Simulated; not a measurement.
The relaxed structure here is a generated cell of TaGe2: the first start was made by a random draw of sites in a space group, and the end was not matched to a known phase here, so it may be hypothetical.

The end point of a relaxation of TaGe2. Computed with r2SCAN (plane waves to 500 eV, PAW, scalar-relativistic).

```xyz
6
Lattice="5.3610 0.0000 0.0000 -2.6805 4.6428 0.0000 0.0000 0.0000 4.3733" Properties=species:S:1:pos:R:3 pbc="T T T"
Ge     2.6805     0.0000     3.9185
Ge    -1.3402     2.3214     3.9185
Ge     1.3402     2.3214     3.9185
Ge     0.0000     0.0000     1.3883
Ta     0.0000     3.0952     1.7438
Ta     2.6805     1.5476     1.7438
```

Problem. Determine the symmetry and give the standard cell with its independent sites.

Solution. Space group P6mm (No. 183); a = b = 5.3610 Å, c = 4.3733 Å, α = β = 90.00°, γ = 120.00°

```csv
atom,site,symmetry,x,y,z
Ge,3c,2mm,0.5000,0.5000,0.8960
Ge,1a,6mm,0.0000,0.0000,0.3174
Ta,2b,3m.,0.3333,0.6667,0.3987
```

Problem. Give the shortest distances between elements (the closest pairs, up to four, under 3.6 Å).

Solution. Ge–Ta 2.67 Å; Ge–Ge 2.68 Å; Ta–Ta 3.10 Å.

```json
{
 "volume_per_atom": "18.14 Å³",
 "density": "9.95 g/cm³",
 "band_gap": "no gap (metallic)",
 "Density of states at the Fermi level": "about 0.62 states/eV/atom (0.05 eV Fermi–Dirac broadening, 10×10×11 k-mesh)"
}
```

No spin polarisation in the result.

The run could not lose the symmetry of its start: the end is stationary, and may be a saddle point rather than a minimum.
